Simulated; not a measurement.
Values for one crystal, relaxed and computed with an electronic-structure code at the PBEsol level (PAW); other levels are named.

```yaml
volume_per_atom: 13.42 Å³
electronic_character: metallic (no gap)
Bulk modulus (Birch–Murnaghan fit): 2330 kbar
Formation energy from the elements (no fitted shifts): -0.20 eV/atom
Pressure derivative B′: 5.0
Density of states at the Fermi level: 0.62 states/eV per atom (mean over ±0.08 eV)
```

**Question.** Pick the material that matches.
A. TiAl, CsCl type
B. FeCo, CsCl type
C. AlNi, CsCl type
D. FePt, L1₀ or tetragonal B2

**Answer.** D, FePt, L1₀ or tetragonal B2

Space group P4/mmm (L1₀ or tetragonal B2). The PBEsol relaxation kept the symmetry of its start. Magnetic state: ferromagnetic, chosen from 5 collinear starts compared on coarse meshes (ties went to the first, and starts can fall back to one state), not a proven ground state. Textbook magnetic order: ferromagnetic. The references are the lowest solids computed at this level, not always the standard phases. Scalar-relativistic: spin–orbit coupling is off unless named, which matters more the heavier the elements.

Potentials: the earlier of the program's two PAW sets. The files were generated under PBE; for other functionals the program regenerates the frozen cores, and for LDA and PBEsol the local potential too.
